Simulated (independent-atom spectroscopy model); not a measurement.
X-ray fluorescence of Li₄Mn₂Co₃Cu₃O₁₆

Material: Li₄Mn₂Co₃Cu₃O₁₆, density 4.714 g/cm³ (from a DFT-relaxed cell). Calculated with the Sherman equation for a thick sample under monochromatic light: primary fluorescence only, ideal detector. Only a fixed set of main lines is modelled (Kα, Kβ; from Sc Lℓ, Lη, Lα, Lβ1-4,6,15, Lγ1-3; from Gd Mα and Mβ, which are rough), and Siegbahn partners within 80 eV are merged at their weighted mean. Lines under 1 keV or 0.3 % are left out.

Conditions: 17.479 keV photons, incidence 60°, take-off 40° from the surface.

```
energy (keV)  assignment  relative intensity  depth (μm)
       5.895    Mn Kα1,2                44.0          14
       6.490    Mn Kβ1,3                 7.2          18
       6.925    Co Kα1,2                85.0          12
       7.649    Co Kβ1,3                14.2          14
       8.041    Cu Kα1,2               100.0         9.1
       8.905    Cu Kβ1,3                16.7          11
```

The depth is the 1/e sampling depth of each line in this geometry.

No peak is listed for Li, O: its lines are not excited, lie outside the range or fall under the cut.
